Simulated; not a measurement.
A starting guess for Ta:

```xyz
1
Lattice="-1.6550 1.6550 1.6550 1.6550 -1.6550 1.6550 1.6550 1.6550 -1.6550" Properties=species:S:1:pos:R:3 pbc="T T T"
Ta     0.0000     0.0000     0.0000
```

What pressure does plane-wave PAW r²SCAN find here?

-1.4 GPa.

Cell and atoms are relaxed under the start's symmetry. What changes?

The volume shrinks by 0.7 % and the energy changes by -1 meV/atom; space group Im-3m. Structure at the end of this first relaxation, on a 14×14×14 k-mesh:
```xyz
1
Lattice="-1.6513 1.6513 1.6513 1.6513 -1.6513 1.6513 1.6513 1.6513 -1.6513" Properties=species:S:1:pos:R:3 pbc="T T T"
Ta     0.0000     0.0000     0.0000
```

Symmetry was held in the r²SCAN relaxation. No spin polarisation was allowed. Spin–orbit coupling is left out wherever it is not named.

Potentials: the later of the program's two PAW sets.
